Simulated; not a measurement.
Two states of TiTe

```
Ti Te
1.0
     5.91346    2.95673    2.95673
     2.95673    5.91346    2.95673
     2.95673    2.95673    5.91346
Ti Te
2 2
Direct
  0.00000 0.00000 0.00000
  0.50000 0.50000 0.50000
  0.25000 0.25000 0.25000
  0.75000 0.75000 0.75000
```

Single point with PBEsol, with U_eff = 2.32 eV on Ti d (all-electron-ortho-atomic projectors). Cutoff 420 eV, PAW datasets, 6×6×6 Γ-centred k mesh, fermi-dirac filling (width 0.1 eV).

State A: Ti1 up, Ti2 up (collinear spin). State B: Ti1 up, Ti2 down (collinear spin).

Question: Which state is lower, and how do they differ?

Answer: State B is lower by 22.9 meV an atom at zero smearing.

```tsv
state	free energy (meV/atom)	largest moment in a small sphere (μB)	net moment (μB/cell)	gap on mesh (eV)	pressure (GPa)	largest force (eV/Å)
A	22.7	1.69	4.00	0.76	-0.9	0.00
B	0.0	1.69	0.00	1.18	-1.5	0.00
```

Origin: a known structure type with other elements, at an estimated volume, so it need not be a known compound. Caveats: no spin-orbit coupling, which can shift this gap by tenths of an eV.

Of two timed runs behind this (inputs of 4 atoms), the shorter needed 2.4 min of wall time and the longer 2.8 min, on one thread (processor not recorded). The program was a development build.
